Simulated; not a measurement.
**ZrIr3 (Cu3Au type): frozen-phonon scan**

ZrIr3 (Cu3Au type)

```xyz
8
Lattice="7.8214 0.0000 0.0000 3.9107 3.9107 0.0000 3.9107 0.0000 3.9107" Properties=species:S:1:pos:R:3 pbc="T T T"
Zr     0.0000     0.0000     0.0000
Zr     3.9107     0.0000     0.0000
Ir     1.9553     1.9553     0.0000
Ir     5.8660     1.9553     0.0000
Ir     7.8214     1.9553     1.9553
Ir     3.9107     1.9553     1.9553
Ir     1.9553     0.0000     1.9553
Ir     5.8660     0.0000     1.9553
```

The atoms are displaced by Q × the pattern below (from a DFPT mode at R = (0.5, 0.5, 0.5), largest move 1; Q in Å), at fixed cell. It is one choice among 3 degenerate patterns. (q is in reciprocal vectors of the primitive cell; the cell shown is doubled to hold the pattern.)

```csv
atom,x,y,z
Zr1,0.000,0.000,1.000
Zr2,0.000,0.000,-1.000
Ir5,0.000,-0.368,0.000
Ir6,0.000,0.368,0.000
Ir7,-0.368,0.000,0.000
Ir8,0.368,0.000,0.000
```

Atoms not listed stay in place.

The numbers are results of LDA (plane waves to 420 eV, PAW, scalar-relativistic), not measurements. k mesh 12×12×12 (Γ-centred), Fermi-Dirac smearing 0.05 eV. E stands for the smeared free energy. Compression counts positive. With partly filled bands, energies and forces of such displacements shift with the k mesh and the smearing. Spin-orbit coupling is left out, though Ir is heavy. ZrIr3 is run without spin polarisation. ZrIr3 was relaxed with its symmetry unable to fall. The zero of ΔE is the undisplaced structure.

```
Q (Å)   ΔE (meV/cell)  −dE/dQ from forces (eV/Å)  P (GPa)
------  -------------  -------------------------  -------
-0.180            885                     10.375      5.2
-0.150            604                      8.374      3.6
-0.120            381                      6.518      2.3
-0.090            212                      4.782      1.3
-0.060             93                      3.136      0.6
-0.030             23                      1.552      0.2
0.000               0                      0.000      0.0
0.030              23                     -1.552      0.2
0.060              93                     -3.136      0.6
0.090             212                     -4.782      1.3
0.120             381                     -6.518      2.3
0.150             604                     -8.374      3.6
0.180             885                    -10.375      5.2
```

Derived quantities:

| Property | Result |
|---|---|
| Energy at Q = 0.180 Å | 885 meV/cell |
| Space group of the distorted cell | I4/mmm (No. 139), lowered from Pm-3m |
| Symmetry of the curve | even: the same for both signs |
| Shape of the curve | a single well with its minimum at or next to zero displacement |
| Harmonic wavenumber from the curvature (finite differences) | 221 cm⁻¹ |

(A displaced cell: forces are minus the slopes of the energy, force constants its curvatures, and phonons follow from these.)
